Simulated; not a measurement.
Values for one crystal, relaxed and computed with DFT-PBEsol with PAW potentials; other levels are named.

```yaml
volume_per_atom: 11.79 Å³
band_gap: 0.70 eV (direct)
Formation energy from the elements (no fitted shifts): -1.43 eV/atom
electron_effective_mass: 0.13 mₑ (isotropic)
valence_band_maximum: at Γ
Hole effective mass, band 2 of 2 at the edge: 0.14 along x, 2.8 along z (mₑ)
Largest static χ(2) component: 120 pm/V
```

Task: Which compound is it?
A) ZnO, wurtzite
B) HfSiO4, I4_1/amd (Hf on 4a, Si on 4b, O on 16h)
C) CaTiO3, Pnma (Ca on 4c, Ti on 4b, O on 4c, O on 8d)
D) SiGe, wurtzite

Result: A, ZnO, wurtzite

Space group P6_3mc (wurtzite). Symmetry was held in the PBEsol relaxation. The references are the lowest solids computed at this level, not always the standard phases (solids in place of the gases).

Potentials: the earlier of the program's two PAW sets. The files were generated under PBE; for other functionals the program regenerates the frozen cores, and for LDA and PBEsol the local potential too.
